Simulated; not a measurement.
H (P6_3/mmc), relaxed with PBEsol (plane waves, PAW): a = 3.830 Å, b = 3.830 Å, c = 4.976 Å, α = 90.00°, β = 90.00°, γ = 120.00°.

```
Quantity  Result
--------  ------
gap (eV)    9.13
```

**Question.** The same phase is relaxed and computed with LDA in the same code. What are the cell and these values now?

**Answer.** a = b = 2.868 Å, c = 4.366 Å, α = β = 90.00°, γ = 120.00°.

* **gap (eV)**: 6.43

Gas or liquid at ambient conditions: H, P6_3/mmc (H on 4f). Weakly bound layers, chains or molecules computed without a dispersion correction, so cells and soft constants are ill determined: H, P6_3/mmc (H on 4f) with PBEsol; H, P6_3/mmc (H on 4f) with LDA. All cells were relaxed under the symmetry of their starts (and spin orders); stability against distortions was not tested throughout.

Potentials: the later of the program's two PAW sets.

The program is a plane-wave DFT code.
